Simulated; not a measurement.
The relaxed structure here is a generated cell of Mg3Sb2: the first start was made by placing the elements on the sites of a structure type, and the end was not matched to a known phase here, so it may be hypothetical. Known forms of Mg3Sb2 include space group No. 164.

A relaxed structure of Mg3Sb2. Space group P4/mbm (No. 127). Method: r2SCAN (plane waves to 500 eV, PAW, scalar-relativistic).

```cif
data_Mg6Sb4
_chemical_formula_sum 'Mg6 Sb4'
_space_group_name_H-M_alt 'P 1'
_space_group_IT_number 1
_cell_length_a 7.90895
_cell_length_b 7.90895
_cell_length_c 3.99909
_cell_angle_alpha 90.000
_cell_angle_beta 90.000
_cell_angle_gamma 90.000
loop_
_space_group_symop_operation_xyz
  'x, y, z'
loop_
_atom_site_label
_atom_site_type_symbol
_atom_site_fract_x
_atom_site_fract_y
_atom_site_fract_z
_atom_site_occupancy
Mg1 Mg 0.00000 0.00000 0.00000 1
Mg2 Mg 0.50000 0.50000 0.00000 1
Mg3 Mg 0.13531 0.63531 0.50000 1
Mg4 Mg 0.63531 0.86469 0.50000 1
Mg5 Mg 0.36469 0.13531 0.50000 1
Mg6 Mg 0.86469 0.36469 0.50000 1
Sb1 Sb 0.32943 0.82943 0.00000 1
Sb2 Sb 0.82943 0.67057 0.00000 1
Sb3 Sb 0.17057 0.32943 0.00000 1
Sb4 Sb 0.67057 0.17057 0.00000 1
```

```json
{
 "volume_per_atom": "25.01 Å³",
 "density": "4.20 g/cm³",
 "band_gap": "zero (metallic)",
 "Density of states at the Fermi level": "about 0.47 states/eV/atom (0.05 eV Fermi–Dirac broadening, 6×6×12 k-mesh)",
 "shortest_distances": "Mg–Sb 2.93 Å; Mg–Mg 3.03 Å",
 "k-mesh": "6×6×12"
}
```

Band energies at high-symmetry points (eV from the Fermi level; labels of this space group; no spin-orbit coupling), from −5 eV up to 3.9 eV:

| point | energies |
|---|---|
| Γ | -4.39 -4.39 -3.45 -1.03 -0.72 -0.37 -0.37 0.18 0.29 0.29 0.42 2.10 2.55 2.55 3.02 3.54 3.67 |
| X | -3.84 -3.84 -2.36 -2.36 -1.36 -1.36 -0.57 -0.57 0.50 0.50 1.24 1.24 1.95 1.95 3.01 3.01 |
| M | -4.34 -4.34 -4.12 -4.12 -3.15 -3.15 -1.77 -1.77 -0.36 -0.36 0.14 0.14 1.27 1.27 2.16 2.16 3.35 3.35 3.57 3.57 |
| Z | -4.25 -4.03 -4.02 -3.97 -3.97 -3.23 -3.23 -1.99 -1.11 -0.68 0.07 0.38 0.52 0.52 0.58 0.58 2.62 |
| R | -4.15 -4.15 -3.70 -3.70 -2.62 -2.62 -1.28 -1.28 -1.04 -1.04 -0.22 -0.22 0.80 0.80 2.72 2.72 3.14 3.14 3.31 3.31 |
| A | -4.99 -4.99 -4.30 -4.30 -3.10 -3.10 -2.79 -2.79 -2.14 -2.14 -0.54 -0.54 0.38 0.38 0.51 0.51 2.02 2.02 2.37 2.37 2.97 2.97 |

No spin polarisation in the result.

The run could not lower the symmetry of its start; a shaken copy of this end point relaxes with r2SCAN to P2₁ (No. 4), 0.24 eV/atom lower.
